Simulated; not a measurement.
# How far is this MgCd3S4 from the hull?

The calculation used DFT PBE, scalar-relativistic, plane waves, PAW. Settings: cutoff 420 eV, Γ-centred meshes spaced at most about 0.3 Å⁻¹ (2π included), Gaussian smearing. No spin polarisation.

Energies over the elements count from the elements' standard structures at the same level, with no fitted energy shifts.

These are static total energies at zero pressure. The reference form of S is held partly by dispersion forces, which this level lacks.

The competitors are the elements and 11 reference phases of this chemical system (from databases or known types, among them CdS, Mg2Cd, Mg3Cd, Mg5Cd, MgCd, MgCd2, MgCd3, MgCdS2), relaxed at the same level; other known phases may be missing.

The candidate was reached from: Mg and Cd ordered on zinc blende sites.

```cif
data_structure
_symmetry_space_group_name_H-M 'P 1'
_symmetry_Int_Tables_number 1
_cell_length_a 5.8674
_cell_length_b 5.8674
_cell_length_c 5.8674
_cell_angle_alpha 90.000
_cell_angle_beta 90.000
_cell_angle_gamma 90.000
_cell_volume 201.99
loop_
_atom_site_label
_atom_site_type_symbol
_atom_site_fract_x
_atom_site_fract_y
_atom_site_fract_z
_atom_site_occupancy
Mg1 Mg 0.50000 0.50000 0.50000 1
Cd1 Cd 0.00000 0.00000 0.50000 1
Cd2 Cd 0.00000 0.50000 0.00000 1
Cd3 Cd 0.50000 0.00000 0.00000 1
S1 S 0.74347 0.74347 0.74347 1
S2 S 0.74347 0.25653 0.25653 1
S3 S 0.25653 0.74347 0.25653 1
S4 S 0.25653 0.25653 0.74347 1
```

Question: Into what would it decompose?

Answer: Its formation energy is -0.850 eV/atom. The lowest competing mixture at this composition is this:

| phase | space group | source | share of atoms | ΔE_f (eV/atom) |
| --- | --- | --- | --- | --- |
| CdS | P6_3mc (No. 186) | COD | 0.7500 | -0.660 |
| MgS | Fm-3m (No. 225) | textbook type | 0.2500 | -1.444 |

The mixture lies at -0.856 eV/atom, and the candidate lies 6 meV/atom above it. The candidate matches no cell in the subsets of the Crystallography Open Database and the Materials Project at hand. Such a margin is small enough for a metastable phase. Checks: no imaginary mode at Γ (other wave vectors untested).
